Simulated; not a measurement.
CrCuO2:
```
CrCuO2
1.0
    1.49116     0.86092     5.66825
   -1.49116     0.86092     5.66825
    0.00000    -1.72184     5.66825
Cu Cr O
1 1 2
Direct
  0.00000   0.00000   0.00000
  0.50000   0.50000   0.50000
  0.10799   0.10799   0.10799
  0.89201   0.89201   0.89201
```
Starting moments (μB, in the order of the atoms Cu Cr O O): 0.0 2.9 0.0 0.0.

Relaxed with r²SCAN in a plane-wave PAW code. Indices refer to the conventional cell of R-3m, a = b = 2.982 Å, c = 17.005 Å, α = β = 90.00°, γ = 120.00°.

Simulate the powder diffraction pattern (Cu Kα, λ = 1.54184 Å; lines above 1 %) up to 2θ = 90°.

Simulated powder pattern, Cu Kα, λ = 1.54184 Å (kinematic, ideal powder, no thermal factors, no anomalous dispersion; the 30 strongest lines at most, above 1 %, up to 2θ = 90°):

| 2θ (°) | d (Å) | I/Imax (%) | hkl |
|---|---|---|---|
| 31.57 | 2.834 | 31 | (0006) |
| 35.14 | 2.553 | 11 | (1 0 -1 1) |
| 36.35 | 2.471 | 100 | (0 1 -1 2) |
| 40.88 | 2.207 | 37 | (1 0 -1 4) |
| 48.16 | 1.889 | 1.8 | (0009) |
| 56.03 | 1.641 | 31 | (0 1 -1 8) |
| 62.26 | 1.491 | 24 | (1 1 -2 0) |
| 65.75 | 1.420 | 19 | (1 0 -1 10) |
| 65.92 | 1.417 | 3.9 | (0 0 0 12) |
| 71.49 | 1.320 | 16 | (1 1 -2 6) |
| 74.29 | 1.277 | 10.0 | (2 0 -2 2) |
| 77.20 | 1.236 | 5.3 | (0 2 -2 4) |
| 82.39 | 1.171 | 1.7 | (1 1 -2 9) |
| 88.62 | 1.104 | 7.2 | (2 0 -2 8) |
| 89.08 | 1.099 | 3.6 | (0 1 -1 14) |

Symmetry was held in the r²SCAN relaxation. Spin order of the final state: ferromagnetic, chosen from 4 collinear starts compared on coarse meshes (ties went to the first, and starts can fall back to one state), not a proven ground state. Other orbital occupations within this spin state were not tried. No Hubbard U is applied.

Potentials: the later of the program's two PAW sets.
